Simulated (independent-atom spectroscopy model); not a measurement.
**Cd₂SeS: calculated X-ray and electron spectroscopy data**

Density 4.975 g/cm³ (from a DFT-relaxed cell); formula mass 336 g/mol; mass fractions Cd 66.9 %, Se 23.5 %, S 9.5 %.

**Photoelectron survey.** Simulated without chemical shifts from Dirac-Slater cross sections, dipole angular factors and TPP-2M paths; analyser transmission is flat. The TPP-2M gap parameter is set to 0, which shortens the paths if the solid is an insulator. At this photon energy non-dipole terms are ignored and TPP-2M is extrapolated. Listed are full shells bound by more than 14 eV, with kinetic energy above 150 eV and area above 1 % of the strongest (a doublet is listed only if both partners pass the cuts on binding and kinetic energy, and then whole if its stronger partner passes 1 %); Auger lines and the 2s levels of N, O and F are left out, and shallow levels are bands in real solids.

Conditions: photon energy 5414.7 eV, 60° between source and analyser.

| binding energy (eV) | assignment | relative intensity |
| --- | --- | --- |
| 63.9 | Cd 4p | 8.6 |
| 109.8 | Cd 4s | 4.2 |
| 160.7 | Se 3p3/2 | 3.3 |
| 166.5 | Se 3p1/2 | 1.8 |
| 229.6 | Se 3s | 3.7 |
| 230.9 | S 2s | 2.1 |
| 405.2 | Cd 3d5/2 | 10.5 |
| 411.9 | Cd 3d3/2 | 7.5 |
| 618.4 | Cd 3p3/2 | 30.3 |
| 652.6 | Cd 3p1/2 | 16.6 |
| 772.0 | Cd 3s | 18.8 |
| 1433.9 | Se 2p3/2 | 20.5 |
| 1474.3 | Se 2p1/2 | 11.1 |
| 1652.0 | Se 2s | 17.7 |
| 2472.0 | S 1s | 21.3 |
| 3538.0 | Cd 2p3/2 | 100.0 |
| 3727.0 | Cd 2p1/2 | 51.1 |
| 4018.0 | Cd 2s | 33.6 |

**Electron-excited X-ray lines.** Calculated thin-foil intensities (RBEB ionisation, xraylib yields and rates) for an ideal detector. Only a fixed set of main lines is modelled (Kα, Kβ; from Sc Lℓ, Lη, Lα, Lβ1-4,6,15, Lγ1-3; from Gd Mα and Mβ, which are rough), and Siegbahn partners within 80 eV are merged at their weighted mean. Lines under 0.5 % are left out.

Conditions: 120 keV beam, spectrum up to 10 keV.

```csv
energy (keV),assignment,relative intensity
1.204,Se Lℓ,2.3
1.245,Se Lη,0.86
1.379,"Se Lα1,2",51.0
1.419,Se Lβ1,21.8
1.490,"Se Lβ3,4",3.0
2.307,"S Kα1,2",46.3
2.464,"S Kβ1,3",2.9
2.767,Cd Lℓ,3.7
2.957,Cd Lη,1.1
3.133,"Cd Lα1,2",100.0
3.317,Cd Lβ1,38.6
3.389,"Cd Lβ3,4",9.7
3.430,Cd Lβ6,0.72
3.528,"Cd Lβ2,15",10.1
3.718,Cd Lγ1,4.0
3.951,"Cd Lγ2,3",1.8
```
